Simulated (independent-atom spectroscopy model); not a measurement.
Peak areas are calculated for a homogeneous solid (computed cross sections, dipole angular factors, TPP-2M paths, tabulated binding energies of the elements, no chemical shifts). The TPP-2M gap parameter is 0.2 eV. Listed are full shells bound by more than 14 eV, with kinetic energy above 150 eV and area above 1 % of the strongest (a doublet is listed only if both partners pass the cuts on binding and kinetic energy, and then whole if its stronger partner passes 1 %); Auger lines and the 2s levels of N, O and F are left out, and shallow levels are bands in real solids. Conditions: photon energy 1486.7 eV, 90° between source and analyser; density 5.78 g/cm³.

**Question.** Every element of the compound shows at least one peak. Which elements are present, and in what ratio?

```
binding energy (eV)  relative intensity
               16.9                11.7
               17.7                 8.2
               32.1                16.1
               33.3                11.3
               73.5                22.4
               95.6                26.0
              122.9                 7.0
              153.2                 7.8
              443.9                87.0
              451.4                60.0
              528.2               100.0
              537.5                68.7
              665.3                53.7
              703.2                25.4
              766.4                53.0
              812.7                24.3
              827.2                17.6
              940.0                16.2
```

In this model the signal per atom, relative to the largest, is 0.870 for the peak at 443.9, 1.00 for the peak at 528.2.

**Answer.** InSb. Assignments: 16.9 In 4d5/2, 17.7 In 4d3/2, 32.1 Sb 4d5/2, 33.3 Sb 4d3/2, 73.5 In 4p, 95.6 Sb 4p, 122.9 In 4s, 153.2 Sb 4s, 443.9 In 3d5/2, 451.4 In 3d3/2, 528.2 Sb 3d5/2, 537.5 Sb 3d3/2, 665.3 In 3p3/2, 703.2 In 3p1/2, 766.4 Sb 3p3/2, 812.7 Sb 3p1/2, 827.2 In 3s, 940.0 Sb 3s. Intensity over signal per atom gives In 87.0/0.870 ≈ 100, Sb 100.0/1.00 ≈ 100, in the ratio 1 : 1.
